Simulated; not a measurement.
## rocksalt-structured PaTe

Computed with an electronic-structure code (plane waves, PAW, 420 eV cutoff): PBE, scalar-relativistic, collinear spin, 10×10×10 k-mesh, Gaussian smearing of 0.05 eV; PAW files: the program's generated set soft_2.

```
CELL_PARAMETERS angstrom
0.00000 3.07111 3.07111
3.07111 0.00000 3.07111
3.07111 3.07111 0.00000
ATOMIC_POSITIONS crystal
Pa 0.50000 0.50000 0.50000
Te 0.00000 0.00000 0.00000
```

The cell was built from a prototype; rock salt is the usual structure of such lanthanide and actinide compounds.

Magnetic state: ferromagnetic, site spin moments Pa 0.65 μB.

**Question.** Which orbitals carry the states at the Fermi level, and how many states are there?

**Answer.** Within 0.1 eV of it: Pa 5f 85 %, Pa 6d 14 % (shares among the projected shells). The density of states at the Fermi level is about 5.7 states/eV per cell, averaged over 0.3 eV.

Density of states (tetrahedra, averaged over 0.5 eV; states/eV per cell of 2 atoms; energy in eV from the Fermi level):

```json
{"E (eV)": "-5.60", "DOS": "1.1"}
{"E (eV)": "-5.10", "DOS": "1.5"}
{"E (eV)": "-4.60", "DOS": "1.1"}
{"E (eV)": "-4.10", "DOS": "3.5"}
{"E (eV)": "-3.60", "DOS": "3.5"}
{"E (eV)": "-3.10", "DOS": "1.1"}
{"E (eV)": "-2.60", "DOS": "0.0"}
{"E (eV)": "-2.10", "DOS": "0.1"}
{"E (eV)": "-1.60", "DOS": "0.5"}
{"E (eV)": "-1.10", "DOS": "1.0"}
{"E (eV)": "-0.60", "DOS": "1.8"}
{"E (eV)": "-0.10", "DOS": "4.4"}
{"E (eV)": "0.40", "DOS": "10.4"}
{"E (eV)": "0.90", "DOS": "9.6"}
{"E (eV)": "1.40", "DOS": "2.5"}
{"E (eV)": "1.90", "DOS": "3.2"}
```

Scalar-relativistic only: spin–orbit splittings of the heavy atoms' levels are missing. The run wasn't fully tested for a lower electronic state. Site moments are of spin, integrated over atomic spheres. A displaced or strained copy of the relaxed cell lay 0.5 meV/atom lower, so on this mesh the structure isn't a minimum; in a metal a finer mesh can change so small a difference.

Cost: of two timed runs behind this (inputs of 2 atoms), the shorter took 7.7 s of wall time and the longer 13 s, on 2 threads (processor not recorded). For example: PBE single point, 13 s. The program was a development build.
